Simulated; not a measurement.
## Structure relaxation, Al2Au

The start is a generated cell, Al2Au placed in the MoSi2 structure type. Cell shape, volume and atoms are optimised at zero target pressure with PBE (plane waves to 420 eV, PAW, scalar-relativistic). First-step values are on the input's coarse k-mesh.

Input (later rounds restart from its end on a renewed k-mesh):
Input:
```yaml
crystal:
  lattice:
    - [-1.671436, 1.671436, 4.090911]
    - [1.671436, -1.671436, 4.090911]
    - [1.671436, 1.671436, -4.090911]
  atoms:
    - { symbol: Au, position: [0, 0, 0] }
    - { symbol: Al, position: [0.3353, 0.3353, 0] }
    - { symbol: Al, position: [0.6647, 0.6647, 0] }
basis: { ecutwfc: 420, ecutrho_ratio: 4, xc_grid: 2, fft_grid_basis: typed }
kpoints: { mp_grid: { grid: [14, 14, 14] } }
hamiltonian:
  xc: pbe
  dispersion: none
  pseudopotentials: { kind: paw }
scf: { occupations: { method: fermi_dirac, width: 0.05 } }
relax: { f_tol: 0.01, max_steps: 100, cell: { stress_tol: 0.02 } }
output: { forces: true, stress: true }
```

How large is the pressure on the unrelaxed cell, and of which sign?

+14.2 GPa (positive: the cell is compressed).

Which atoms feel the largest initial force, and how large is it?

0.05 eV/Å, on Al2, Al3 (atoms numbered as listed).

By how much does the energy per atom fall from start to end?

0.15 eV/atom.

How do the shortest distances between atoms change?

The closest pairs of elements (up to four, under 3.6 Å), start → end: Al–Al 2.70 → 2.54 Å; Al–Au 2.72 → 2.59 Å; Au–Au 3.34 → 3.67 Å.

What band gap does the relaxed structure have at this level?

No gap (metallic).

Write out the relaxed structure.


```cif
data_Al4Au2
_chemical_formula_sum 'Au2 Al4'
_space_group_name_H-M_alt 'I4/mmm'
_space_group_IT_number 139
_space_group_name_Hall '-I 4 2'
_cell_length_a 3.66897
_cell_length_b 3.66897
_cell_length_c 7.71854
_cell_angle_alpha 90.000
_cell_angle_beta 90.000
_cell_angle_gamma 90.000
loop_
_atom_site_label
_atom_site_type_symbol
_atom_site_symmetry_multiplicity
_atom_site_Wyckoff_symbol
_atom_site_fract_x
_atom_site_fract_y
_atom_site_fract_z
_atom_site_occupancy
Au1 Au 2 a 0.00000 0.00000 0.00000 1
Al1 Al 4 e 0.00000 0.00000 0.33560 1
```
(The calculation used a cell of 3 atoms; values per cell refer to that cell.)

The space group stays I4/mmm (No. 139) (the run could not lower it); the end is AFLOW prototype AB2_tI6_139_a_e (C11_b, as in Si2Mo), with 3 atoms in the primitive cell. Final values are on a 18×18×18 k-mesh of the relaxed cell. No spin polarisation in the result.

The run could not lose the symmetry of its start, so the end can be a saddle point.

The relaxed structure here is a generated cell of Al2Au: the first start was made by placing the elements on the sites of a structure type, and the end was not matched to a known phase here, so it may be hypothetical.
